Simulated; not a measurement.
## Property card for WN

WN:
```xyz
4
Lattice="2.8228 0.0000 0.0000 -1.4114 2.4446 0.0000 0.0000 0.0000 5.7539" Properties=species:S:1:pos:R:3 pbc="T T T"
W      0.0000     0.0000     0.0000
W      0.0000     0.0000     2.8769
N      0.0000     1.6298     1.4385
N      1.4114     0.8149     4.3154
```

Space group P6_3/mmc (No. 194), NiAs type; conventional cell a = b = 2.8228 Å, c = 5.7539 Å, α = β = 90.00°, γ = 120.00°.

Method: plane-wave PAW PBEsol. Structure relaxed to zero pressure with the same functional. Other levels are named where they apply.

### Cell and energy

```yaml
volume_per_atom: 9.93 Å³
density: 16.55 g/cm³
Formation energy from the elements (no fitted shifts): -0.38 eV/atom
```

### Electronic structure

```yaml
electronic_character: metallic (no gap)
Density of states at the Fermi level: 0.39 states/eV per atom (mean over ±0.08 eV)
Gap with spin–orbit coupling: none (metallic)
```

### Magnetism

```yaml
magnetic_order: non-magnetic (starting moments vanished)
```

### Mechanics

```yaml
Bulk modulus (Birch–Murnaghan fit): 410 GPa
Pressure derivative B′: 4.4
Elastic constants (relaxed ions, GPa): C11 = 674, C12 = 261, C13 = 258, C33 = 819, C44 = 305
mechanical_stability: stable (all eigenvalues of C positive)
hill_bulk_and_shear_moduli: 412 and 252 GPa
Young's modulus: 628 GPa
Poisson's ratio: 0.25
debye_temperature_from_the_elastic_constants: 600 K
```

### Phonons

```yaml
highest_zone_centre_frequency: 631 cm^-1
zone_centre_stability: no imaginary mode at Γ
```

The start of the workflow was typed in or built on a structure type; neither database checked (COD, Materials Project) lists it. COD files the formula under space group No. 187, 225, so this cell is another polymorph or a model. Its standing as an ambient phase is unchecked. The PBEsol relaxation kept the symmetry of its start. The workflow began spin-polarised and lost its moments. As this level gives no gap, shear constants depend on the k-mesh and smearing (Fermi–Dirac, 0.1 eV here). As this level gives no gap, phonon frequencies hold no LO–TO term and depend on the k-mesh and smearing (Fermi–Dirac, 0.1 eV here). On the denser mesh and wider smearing of the elastic run this cell carries a stress of 0.4 GPa. The references are the lowest solids computed at this level, not always the standard phases (solids in place of the gases). Spin–orbit coupling is left out wherever it is not named.

Potentials: the earlier of the program's two PAW sets. The files were generated under PBE; for other functionals the program regenerates the frozen cores, and for LDA and PBEsol the local potential too.
